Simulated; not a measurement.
Values for one crystal, relaxed and computed with an electronic-structure code at the LDA level (PAW); other levels are named.

| Item | Result |
|---|---|
| Volume per atom | 24.20 Å³ |
| Band gap | 1.48 eV (direct) |
| Highest zone-centre frequency (without LO–TO term) | 165 cm^-1 |
| Electronic dielectric constant ε∞ (DFPT) | 6.79 (xx = yy), 6.29 (zz) |
| Zone-centre stability | no imaginary mode at Γ |
| Hole effective mass, band 1 of 2 at the edge | 5.0 along x, 0.77 along z (mₑ) |
| Conduction-band minimum | at Γ |

Task: Pick the material that matches.
(A) KBr, rock salt
(B) CuI, P4/nmm (Cu on 2b, I on 2c)
(C) SrTe, rock salt
(D) ScCuO2, R-3m (Sc on 3b, Cu on 3a, O on 6c)

Result: B, CuI, P4/nmm (Cu on 2b, I on 2c)

The cell is a constructed one: a structure type filled with these elements; the Crystallography Open Database copy checked does not list it. It is not the phase usual at ambient conditions (space group No. 216). The LDA relaxation kept the symmetry of its start. The run is not spin-polarised. A crystal of weakly bound layers computed without a dispersion correction: the cell and the soft elastic constants depend strongly on that. Scalar-relativistic: spin–orbit coupling is off unless named, which matters more the heavier the elements.

Potentials: the later of the program's two PAW sets.
